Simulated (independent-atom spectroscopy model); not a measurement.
## Ion backscattering of Sr₂YIrO₆

Material: Sr₂YIrO₆, density 6.476 g/cm³ (from a DFT-relaxed cell). Simulated ion backscattering from a thin film (Rutherford cross sections with L'Ecuyer screening, mean atomic weights, no energy loss or resonances); ideal resolution, and atoms about as light as the ion give no peak.

Conditions: 2 MeV ⁴He ions, scattering angle 120°.

```
energy (keV)  assignment  relative intensity  kinematic factor  cross section (b/sr)
         927           O                 6.1            0.4635                 0.137
        1744          Sr                49.1            0.8718                  3.30
        1747           Y                25.9            0.8736                  3.47
        1879          Ir               100.0            0.9394                  13.4
```

Question: How do the shares of the listed intensity compare with the atomic fractions?

Answer: Ir: 55.2 % of the intensity, 10.0 % of the atoms; Sr: 27.1 % of the intensity, 20.0 % of the atoms; Y: 14.3 % of the intensity, 10.0 % of the atoms; O: 3.4 % of the intensity, 60.0 % of the atoms. The Rutherford cross section grows roughly as Z².
